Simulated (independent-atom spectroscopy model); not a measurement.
Calculated: specular X-ray reflectivity by Parratt recursion with Névot-Croce roughness and Henke factors; no beam divergence or background; θ is the grazing angle of incidence, not 2θ. Photon energy 10000 eV (λ = 1.2398 Å).

Q: A film of WS₂ lies on MgO (density 3.58 g/cm³, roughness 0.84 nm). What thickness, density and surface roughness give this curve?

| θ (°) | log₁₀ R |
| --- | --- |
| 0.07 | -0.01 |
| 0.09 | -0.02 |
| 0.11 | -0.02 |
| 0.13 | -0.02 |
| 0.15 | -0.03 |
| 0.17 | -0.04 |
| 0.19 | -0.04 |
| 0.21 | -0.05 |
| 0.23 | -0.07 |
| 0.25 | -0.11 |
| 0.27 | -0.28 |
| 0.29 | -0.66 |
| 0.31 | -0.98 |
| 0.33 | -1.17 |
| 0.35 | -1.18 |
| 0.37 | -1.68 |
| 0.39 | -1.55 |
| 0.41 | -1.57 |
| 0.43 | -2.00 |
| 0.45 | -1.99 |
| 0.47 | -1.86 |
| 0.49 | -2.11 |
| 0.51 | -2.42 |
| 0.53 | -2.21 |
| 0.55 | -2.21 |
| 0.57 | -2.53 |
| 0.59 | -2.65 |
| 0.61 | -2.46 |
| 0.63 | -2.52 |
| 0.65 | -2.83 |
| 0.67 | -2.87 |
| 0.69 | -2.70 |
| 0.71 | -2.78 |
| 0.73 | -3.06 |
| 0.75 | -3.08 |
| 0.77 | -2.93 |
| 0.79 | -3.00 |
| 0.81 | -3.26 |
| 0.83 | -3.28 |
| 0.85 | -3.14 |
| 0.87 | -3.20 |
| 0.89 | -3.42 |
| 0.91 | -3.47 |
| 0.93 | -3.35 |
| 0.95 | -3.38 |
| 0.97 | -3.57 |
| 0.99 | -3.64 |
| 1.01 | -3.54 |
| 1.03 | -3.55 |
| 1.05 | -3.71 |
| 1.07 | -3.80 |
| 1.09 | -3.72 |
| 1.11 | -3.71 |
| 1.13 | -3.83 |
| 1.15 | -3.94 |
| 1.17 | -3.89 |
| 1.19 | -3.87 |
| 1.21 | -3.96 |
| 1.23 | -4.07 |
| 1.25 | -4.05 |

A: The curve was made with thickness 41.4 nm, density 6.8 g/cm³ and roughness 0.3 nm. In a fit the fringe spacing fixes the thickness, the fringe contrast, and the critical angle where the film's is the higher one, the density, and the decay at high angle the roughness. Three successive clear minima on this grid, from 0.99° to 1.15°, give λ/(2Δsin θ) ≈ 44 nm without a refraction correction.
